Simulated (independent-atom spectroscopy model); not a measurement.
**Li₅V₅Cr₂O₁₂: electron-excited X-ray lines**

Material: Li₅V₅Cr₂O₁₂, density 4.217 g/cm³ (from a DFT-relaxed cell). Calculated thin-foil intensities (RBEB ionisation, xraylib yields and rates) for an ideal detector. Only a fixed set of main lines is modelled (Kα, Kβ; from Sc Lℓ, Lη, Lα, Lβ1-4,6,15, Lγ1-3; from Gd Mα and Mβ, which are rough), and Siegbahn partners within 80 eV are merged at their weighted mean. Lines under 0.5 % are left out.

Conditions: 100 keV beam, spectrum up to 40 keV.

```csv
energy (keV),assignment,relative intensity
0.446,V Lℓ,8.0
0.454,V Lη,2.6
0.500,Cr Lℓ,2.7
0.510,Cr Lη,0.81
0.511,"V Lα1,2",31.6
0.518,V Lβ1,11.1
0.525,"O Kα1,2",100.0
0.572,"Cr Lα1,2",17.2
0.581,Cr Lβ1,5.4
0.590,"V Lβ3,4",2.8
0.652,"Cr Lβ3,4",1.2
4.950,"V Kα1,2",76.1
5.412,"Cr Kα1,2",30.2
5.427,"V Kβ1,3",10.0
5.947,"Cr Kβ1,3",3.9
```

Q: How do the shares of the listed intensity compare with the atomic fractions?

A: V: 46.8 % of the intensity, 20.8 % of the atoms; O: 32.9 % of the intensity, 50.0 % of the atoms; Cr: 20.2 % of the intensity, 8.3 % of the atoms. Ionisation cross sections and fluorescence yields differ from line to line. No peak is listed for Li (not excited, outside the range or under the cut).
